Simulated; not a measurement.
Ga2O3:
```
CELL_PARAMETERS angstrom
      2.49229     1.43893     4.48012
     -2.49229     1.43893     4.48012
      0.00000    -2.87785     4.48012
ATOMIC_POSITIONS crystal
  Ga 0.85541 0.85541 0.85541
  Ga 0.14459 0.14459 0.14459
  Ga 0.64459 0.64459 0.64459
  Ga 0.35541 0.35541 0.35541
  O  0.75000 0.44639 0.05361
  O  0.25000 0.55361 0.94639
  O  0.05361 0.75000 0.44639
  O  0.94639 0.25000 0.55361
  O  0.44639 0.05361 0.75000
  O  0.55361 0.94639 0.25000
```

Relaxed with r²SCAN. Special points in fractions of this cell's reciprocal vectors: Γ (0.000, 0.000, 0.000); T (0.500, 0.500, 0.500); H2 (0.765, 0.235, 0.500); H0 (0.500, -0.235, 0.235); L (0.500, 0.000, 0.000); S0 (0.368, -0.368, 0.000); S2 (0.632, 0.000, 0.368); F (0.500, 0.000, 0.500).

Q: List the band energies nearest the valence-band maximum at these points for r²SCAN (plane waves, PAW).

A: In eV from the valence-band maximum; about four levels below and three above (degenerate sets whole), none deeper than 8.9 eV; points with the same levels are listed once.

| k | below | above |
|---|---|---|
| Γ | -0.32 -0.31 -0.31 -0.26 -0.26 | 3.56 7.54 7.68 |
| T | -0.30 -0.30 -0.30 -0.30 | 6.65 6.65 8.76 8.76 |
| H2 | -0.58 -0.58 -0.34 -0.34 | 7.55 7.55 8.11 8.11 |
| L | -1.00 -1.00 -0.16 -0.16 | 7.24 7.24 7.57 7.57 |
| S0 | -0.63 -0.51 -0.49 -0.17 | 7.34 7.45 8.03 |
| F | -0.87 -0.70 -0.25 -0.15 | 7.39 7.58 8.46 |

Space group R-3c (corundum). The cell was relaxed with r²SCAN under the symmetry of its start; of distortions, only those at the zone centre were tested. Spin–orbit coupling is left out wherever it is not named.

Potentials: the earlier of the program's two PAW sets. The files were generated under PBE; for other functionals the program regenerates the frozen cores, and for LDA and PBEsol the local potential too.
